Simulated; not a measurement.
In3Ru:
```
In3Ru
1.0
    7.08793     0.00000     0.00000
    0.00000     7.08793     0.00000
    0.00000     0.00000     7.36448
In Ru
12 4
Direct
  0.15599   0.15599   0.26307
  0.84401   0.84401   0.73693
  0.34401   0.65599   0.76307
  0.65599   0.34401   0.23693
  0.84401   0.84401   0.26307
  0.15599   0.15599   0.73693
  0.65599   0.34401   0.76307
  0.34401   0.65599   0.23693
  0.50000   0.00000   0.00000
  0.50000   0.00000   0.50000
  0.00000   0.50000   0.50000
  0.00000   0.50000   0.00000
  0.65496   0.65496   0.00000
  0.34504   0.34504   0.00000
  0.84504   0.15496   0.50000
  0.15496   0.84504   0.50000
```

Relaxed with PBE. Special points in fractions of this cell's reciprocal vectors: Γ (0.000, 0.000, 0.000); X (0.000, 0.500, 0.000); M (0.500, 0.500, 0.000); Z (0.000, 0.000, 0.500); R (0.000, 0.500, 0.500); A (0.500, 0.500, 0.500).

Q: List the band energies nearest the valence-band maximum at these points for DFT-PBE with PAW potentials.

A: In eV from the valence-band maximum; about four levels below and three above (degenerate sets whole), none deeper than 8.9 eV; points with the same levels are listed once.

```json
[
 {"k": "Γ", "below": "-0.56 -0.50 -0.50 -0.50", "above": "0.51 0.54 0.55 0.55"},
 {"k": "X", "below": "-0.62 -0.62 -0.52 -0.52", "above": "0.51 0.51 1.11 1.11"},
 {"k": "M", "below": "-0.77 -0.77 -0.24 -0.24", "above": "0.37 0.37 1.54 1.54"},
 {"k": "Z", "below": "-0.72 -0.72 -0.66 -0.66", "above": "0.32 0.32 1.29 1.29"},
 {"k": "R", "below": "-0.83 -0.83 -0.29 -0.29", "above": "0.57 0.57 1.03 1.03"},
 {"k": "A", "below": "-0.11 -0.11 -0.10 -0.10", "above": "0.69 0.69 1.37 1.37"}
]
```

Space group P4_2/mnm. The workflow started from a Materials Project entry (that database holds measured and hypothetical structures alike); the Crystallography Open Database copy checked does not list it. Whether it is the stable phase at ambient conditions was not checked. Symmetry was held in the PBE relaxation; its stability against distortions is not shown here. The run is not spin-polarised. Scalar-relativistic: spin–orbit coupling is off unless named, which matters more the heavier the elements.

Potentials: the later of the program's two PAW sets.
